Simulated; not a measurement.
HgS, first-principles data

HgS:
```yaml
crystal:
  lattice:
    - [4.15768, 0.00000, 0.00000]
    - [-2.07884, 3.60066, 0.00000]
    - [0.00000, 0.00000, 6.77766]
  atoms:
    - { symbol: Hg, position: [0.66667, 0.33333, 0.49910] }
    - { symbol: Hg, position: [0.33333, 0.66667, 0.99910] }
    - { symbol: S, position: [0.66667, 0.33333, 0.87590] }
    - { symbol: S, position: [0.33333, 0.66667, 0.37590] }
```

Space group P6_3mc (No. 186), wurtzite; conventional cell a = 4.1577 Å, b = 4.1577 Å, c = 6.7777 Å, α = 90.00°, β = 90.00°, γ = 120.00°.

Method: DFT-PBEsol with PAW potentials. Structure relaxed to zero pressure with the same functional. Other levels are named where they apply.

### Cell and energy

- Volume per atom = 25.37 Å³
- Density = 7.62 g/cm³
- Formation energy from the elements (no fitted shifts) = -0.18 eV/atom

### Electronic structure

- Electronic character = no gap, with almost no states at the Fermi level (zero-gap or semimetallic)
- Density of states at the Fermi level = 0.01 states/eV per atom (mean over ±0.08 eV)
- HSE06 gap on the PBEsol cell = 0.49 eV (a hybrid on a coarse mesh can open a false gap in a semimetal)
- Gap with spin–orbit coupling = about 0.05 eV on the mesh and path

### Mechanics

- Bulk modulus (Birch–Murnaghan fit): 59.8 GPa
- Pressure derivative B′: 4.9

### Charges

Bader charges: Hg +0.50, S -0.50 e

The workflow started from a Materials Project entry (that database holds measured and hypothetical structures alike); the Crystallography Open Database copy checked does not list it. COD files the formula under space group No. 152, 154, 166, 216, so this cell is another polymorph or a model. Its standing as an ambient phase is unchecked. The cell was relaxed with PBEsol under the symmetry of its start; its stability against distortions is not shown here. The references are the lowest solids computed at this level, not always the standard phases. Spin–orbit coupling is left out wherever it is not named.

Potentials: the later of the program's two PAW sets.
